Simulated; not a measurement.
The relaxed structure here is a generated cell of As: the first start was made by placing the elements on the sites of a structure type, and the end was not matched to a known phase here, so it may be hypothetical. Known forms of As include space group No. 166.

One stationary structure of As. Space group I4/mmm (No. 139). Calculation: PBEsol (plane waves to 420 eV, PAW, scalar-relativistic).

Space group I4/mmm (No. 139); a = b = 3.8299 Å, c = 5.5319 Å, α = β = γ = 90.00°

| atom | site | symmetry | x | y | z |
|---|---|---|---|---|---|
| As | 4e | 4mm | 0.0000 | 0.0000 | 0.2780 |

```yaml
volume_per_atom: 20.29 Å³
band_gap: no gap (metallic)
Density of states at the Fermi level: about 0.22 states/eV/atom (0.05 eV Fermi–Dirac broadening, 12×12×9 k-mesh)
shortest_distances: As–As 2.46 Å
k-mesh: 12×12×9
```

The run was made without spin polarisation.

The run could not lose the symmetry of its start: the end is stationary, and may be a saddle point rather than a minimum.

It was reached from a disturbed copy of a P6₃/mmc (No. 194) cell, against which it lies -0.17 eV/atom.
